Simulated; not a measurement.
SnSe:
```
SnSe
1.0
    0.00000     3.02836     3.02836
    3.02836     0.00000     3.02836
    3.02836     3.02836     0.00000
Sn Se
1 1
Cartesian
  0.00000   0.00000   0.00000
  3.02836   3.02836   3.02836
```

Relaxed with PBE.

Q: List the phonon frequencies at the special points (DFPT on a 4×4×4 q-mesh, Fourier-interpolated; the unnamed program at the PBE level (PAW)).

A: In cm⁻¹; no LO–TO term at Γ, as the run had none.

| q | frequencies |
|---|---|
| Γ | 28i 28i 28i 0 0 0 |
| X | 31 31 32 57 57 78 |
| U | 43 51 76 78 95 116 |
| K | 43 51 76 78 95 116 |
| L | 67 67 118 118 129 135 |
| W | 47 47 70 70 87 118 |

Space group Fm-3m (rock salt). The workflow started from a Materials Project entry (that database holds measured and hypothetical structures alike); the Crystallography Open Database files this formula in space group No. 225, but the cells were not matched. It is not the phase usual at ambient conditions (space group No. 62). The cell was relaxed with PBE under the symmetry of its start; phonons on a q-mesh show weakly imaginary modes. As this level gives no gap, phonon frequencies hold no LO–TO term and depend on the k-mesh and smearing (Fermi–Dirac, 0.1 eV here). Scalar-relativistic: spin–orbit coupling is off unless named, which matters more the heavier the elements.

Potentials: the later of the program's two PAW sets.
